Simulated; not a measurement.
Here is the system:

ZnSe:
```
ZnSe
1.0
    0.00000     2.60653     2.60653
    2.60653     0.00000     2.60653
    2.60653     2.60653     0.00000
Zn Se
1 1
Cartesian
  0.00000   0.00000   0.00000
  2.60653   2.60653   2.60653
```

This is the LDA-relaxed structure.

Question: All from DFT-LDA with PAW potentials, unless another level is named. Estimate the electronic character.

Answer: metallic (no gap).

Question: Give the formation energy from the elements (no fitted shifts).

Answer: -0.41 eV/atom.

Question: What about the density of states at the Fermi level?

Answer: 0.36 states/eV per atom (mean over ±0.08 eV).

Space group Fm-3m (rock salt). This is a known high-pressure phase of the composition, computed here at zero pressure and temperature. The LDA relaxation kept the symmetry of its start; of distortions, only those at the zone centre were tested. The references are the lowest solids computed at this level, not always the standard phases. Scalar-relativistic: spin–orbit coupling is off unless named, which matters more the heavier the elements.

Potentials: the earlier of the program's two PAW sets. The files were generated under PBE; for other functionals the program regenerates the frozen cores, and for LDA and PBEsol the local potential too.
